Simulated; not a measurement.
A generated cell, not matched to a known phase here, of TaV3: P4/mmm (No. 123), tP4; a = b = 3.0432 Å, c = 6.1219 Å, α = β = γ = 90.00°; Ta 1a (0.000, 0.000, 0.000); V 2h (0.500, 0.500, 0.267); V 1b (0.000, 0.000, 0.500). Level of theory: PBEsol (plane waves to 420 eV, PAW, scalar-relativistic). Element references, the lowest calculated here: Ta (Im-3m), V (Im-3m).

Total energies (eV/atom, σ → 0; comparable only within this code, potentials and settings):

```tsv
phase	E (eV/atom)
TaV3 (P4/mmm)	-4615.563
Ta (Im-3m)	-9806.499
V (Im-3m)	-2885.289
```

What is the formation energy of this P4/mmm form of TaV3 from the elements?

E_f = -4615.563 − [1 × (-9806.499) + 3 × (-2885.289)] / 4 = 0.03 eV/atom (0.1 eV per formula unit).

The positive sign means that this cell is unstable against decomposition into bcc Ta and bcc V at this level. Only the elements were calculated besides it, so nothing is said here of other Ta–V compounds.

Zero temperature, no zero-point energy. Values are rounded to 0.01 eV/atom. Not shown to be the ambient phase of their composition (a lower form may be missing, and a cell relaxed within its start's symmetry can be a saddle point): TaV3 (P4/mmm). Spin-orbit coupling is missing from these energies, which matters for elements this heavy. The compounds carry no spin polarisation.
